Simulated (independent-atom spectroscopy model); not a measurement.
X-ray reflectivity of Sc / V / Pd / CoSi₂ / MgO

Calculated: specular X-ray reflectivity by Parratt recursion with Névot-Croce roughness and Henke factors; no beam divergence or background; θ is the grazing angle of incidence, not 2θ. Photon energy 8047.8 eV; layers from the top.

| layer | density (g/cm³) | thickness (nm) | roughness of its top (nm) |
| --- | --- | --- | --- |
| Sc | 2.79 | 31.3 | 0.61 |
| V | 5.4 | 2.68 | 0.86 |
| Pd | 11.99 | 26.3 | 0.81 |
| CoSi₂ | 4.6 | 3.4 | 0.88 |
| MgO | 3.58 | substrate | 0.32 |

(θ (°), log₁₀ R): (0.070, -0.02), (0.090, -0.03), (0.110, -0.03), (0.130, -0.04), (0.150, -0.05), (0.170, -0.07), (0.190, -0.09), (0.210, -0.12), (0.230, -0.20), (0.250, -0.53), (0.270, -1.06), (0.290, -0.35), (0.310, -0.42), (0.330, -0.68), (0.350, -0.51), (0.370, -0.35), (0.390, -0.37), (0.410, -0.49), (0.430, -0.57), (0.450, -0.52), (0.470, -0.62), (0.490, -1.01), (0.510, -1.29), (0.530, -1.43), (0.550, -1.54), (0.570, -1.82), (0.590, -1.69), (0.610, -1.72), (0.630, -2.14), (0.650, -2.36), (0.670, -2.51), (0.690, -2.63), (0.710, -2.25), (0.730, -2.29), (0.750, -2.77), (0.770, -2.82), (0.790, -2.74), (0.810, -3.16), (0.830, -3.08), (0.850, -2.86)

The reflectivity stays below one half from 0.25° on. Away from its ends the grid shows 7 minima deeper than 0.02 in log₁₀ R, and log₁₀ R is -2.9 at 0.85°. Above the critical angle this step would barely resolve the fastest fringes.
